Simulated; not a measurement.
Is this Ge5F stable against decomposition?

Level of theory: DFT PBE, scalar-relativistic, plane waves, PAW. Settings: cutoff 420 eV, Γ-centred meshes spaced at most about 0.3 Å⁻¹, and about 0.25 Å⁻¹ or finer for metals (2π included), Gaussian smearing. No spin polarisation.

The zero of energy is the elements' standard structures at the same level (F₂ as a molecule); no fitted shifts are applied.

Temperature and zero-point effects are left out. No dispersion correction is applied, so the spacing and binding between layers, chains or molecules are poorly described (GeF2 P2_12_12_1).

The competitors are the elements and 5 reference phases of this chemical system (from databases or known types: Ge3F8, Ge5F12, Ge7F16, GeF2, GeF4), relaxed at the same level; other known phases may be missing.

The candidate was reached from: GdNi5 type (P6/mmm).

```
Ge F
1.0
     5.18396    0.00000    0.00000
    -2.59198    4.48945    0.00000
     0.00000    0.00000    5.09249
Ge F
5 1
Direct
  0.00000 0.50000 0.50000
  0.33333 0.66667 0.00000
  0.66667 0.33333 0.00000
  0.50000 0.00000 0.50000
  0.50000 0.50000 0.50000
  0.00000 0.00000 0.00000
```

The lowest competing mixture at this composition:

```
phase          space group   source  share of atoms  ΔE_f (eV/atom)
   Ge                    -  element          0.7500         -0.0032
 GeF2  P2_12_12_1 (No. 19)      COD          0.2500          -2.095
```

The lowest database cell of Ge (-0.0032) lies slightly below the reference, hence the non-zero entry.

Question: What are the hull's energy here, the candidate's formation energy and its margin?

Answer: The hull lies at -0.526 eV/atom, the weighted sum of the last column. The candidate has 0.035 eV/atom, which is 0.56 eV/atom above it. The candidate matches no cell in the subsets of the Crystallography Open Database and the Materials Project at hand. The margin is far too high for a likely synthesis. It holds Ge–Ge nets (shortest 2.59 Å).
